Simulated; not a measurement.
Pressure against volume in YbZn

The cell was reached from a generator's guess, though it ends in a space group that the part of the Crystallography Open Database at hand lists for this formula.

These are results of an electronic-structure code, DFT PBE, scalar-relativistic, plane waves, PAW, not measurements. Settings of the last relaxation (2-atom cell): 420 eV, 12×12×12 k points, Gaussian smearing of 0.10 eV, no spin polarisation.

Space group Pm-3m (No. 221). a = 3.588 Å, b = 3.588 Å, c = 3.588 Å, α = 90.00°, β = 90.00°, γ = 90.00°
| atom | site | symmetry | x | y | z |
| --- | --- | --- | --- | --- | --- |
| Yb | 1b | m-3m | 0.5000 | 0.5000 | 0.5000 |
| Zn | 1a | m-3m | 0.0000 | 0.0000 | 0.0000 |

The cell was set to several volumes, with shape and atoms relaxed at each where symmetry leaves them free. Pressure is positive in compression, and energies count from the lowest row. No row has a gap on its mesh.

| row | V (Å³/atom) | P (GPa) | ΔE (meV/atom) |
| --- | --- | --- | --- |
| 1 | 20.327 | 7.30 | 55.8 |
| 2 | 21.020 | 4.99 | 29.5 |
| 3 | 21.713 | ? | ? |
| 4 | 22.406 | 1.40 | 2.9 |
| 5 | 23.099 | 0.01 | 0.0 |
| 6 | 23.792 | -1.16 | 2.6 |
| 7 | 24.485 | -2.15 | 9.9 |
| 8 | 25.409 | -3.23 | 25.5 |

Problem. Find B = −V·ΔP/ΔV from rows 4 and 6 and from rows 1 and 2, and from the two its slope B′ and its value B0 at zero pressure.

Solution. Rows 4 and 6 give −(22.406 + 23.792)/2 × (-1.16 − (1.40))/(23.792 − 22.406) = 42.7 GPa at a mean pressure of 0.12 GPa. Rows 1 and 2 give −(20.327 + 21.020)/2 × (4.99 − (7.30))/(21.020 − 20.327) = 68.9 GPa at a mean pressure of 6.14 GPa. So B′ = (68.9 − 42.7)/(6.14 − (0.12)) = 4.35 and B0 = 42.7 − 4.35 × (0.12) = 42.2 GPa. A third-order Birch–Murnaghan fit to all the energies gives B0 = 42.3 GPa and B′ = 4.7.

Problem. Estimate the pressure and energy of row 3.

Solution. From row 5, V0 = 23.099 × (1 + (0.01)/42.2) = 23.104 Å³/atom. Murnaghan's form P = (B0/B′)·[(V0/V)^B′ − 1] gives (42.2/4.35) × [(23.104/21.713)^4.35 − 1] = 3.01 GPa; the computed pressure is 3.04 GPa, so the estimate is off by -0.03 GPa. The work of compression from row 4, with the mean of the two pressures, gives ΔE = 2.9 + (3.01 + 1.40)/2 × (22.406 − 21.713)/160.2 × 1000 = 12.4 meV/atom (1 eV/Å³ = 160.2 GPa); the computed value is 12.3 meV/atom.

The 4f shell of Yb is treated without a Hubbard U. Trial moments died out on the coarse mesh, so the last step has no spin; another magnetic start might hold. All volumes keep the k mesh of the relaxed cell. A later test with randomly moved atoms came back to the same energy, though modes that don't fit the test's cell weren't probed.

Time and hardware: 10 of the runs behind this (inputs of 2 atoms; 1 unconverged or failed) lasted 4.6 s to 2 min of wall time each (median 5.9 s), on one thread of Intel Xeon at 2.7 GHz. Of these: PBE single point (8 runs), 4.6 to 8.2 s each; PBE cell relaxation, 22 s. Launch command: `dft run input.yaml --threads 1 --pin off --max-ram 2560MiB --backend cpu --events-out ev --progress --plain --runs-dir out`. This isn't a like-for-like benchmark. The hosts were shared, so the times are rough. The program was a development build.
